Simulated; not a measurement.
CdSe:
```cif
data_Cd4Se4
_chemical_formula_sum 'Cd4 Se4'
_space_group_name_H-M_alt 'Fm-3m'
_space_group_IT_number 225
_space_group_name_Hall '-F 4 2 3'
_cell_length_a 5.62760
_cell_length_b 5.62760
_cell_length_c 5.62760
_cell_angle_alpha 90.000
_cell_angle_beta 90.000
_cell_angle_gamma 90.000
loop_
_atom_site_label
_atom_site_type_symbol
_atom_site_symmetry_multiplicity
_atom_site_Wyckoff_symbol
_atom_site_fract_x
_atom_site_fract_y
_atom_site_fract_z
_atom_site_occupancy
Cd1 Cd 4 b 0.50000 0.50000 0.50000 1
Se1 Se 4 a 0.00000 0.00000 0.00000 1
```
(The calculation used a cell of 2 atoms; values per cell refer to that cell.)

Relaxed with PBEsol.

### Question
Decompose the optical modes at the zone centre into irreducible representations, and say which are infrared and Raman allowed.

### Answer
Point group m-3m: Γ_opt = T1u. Infrared: T1u. Raman: none.

### Question
Assign frequencies (DFPT, plane-wave PAW PBEsol).

### Answer
T1u 100 cm⁻¹.

This is a known high-pressure phase of the composition, computed here at zero pressure and temperature. The PBEsol relaxation kept the symmetry of its start; of distortions, only those at the zone centre were tested. As this level gives no gap, phonon frequencies hold no LO–TO term and depend on the k-mesh and smearing (Fermi–Dirac, 0.1 eV here).

Potentials: the later of the program's two PAW sets.
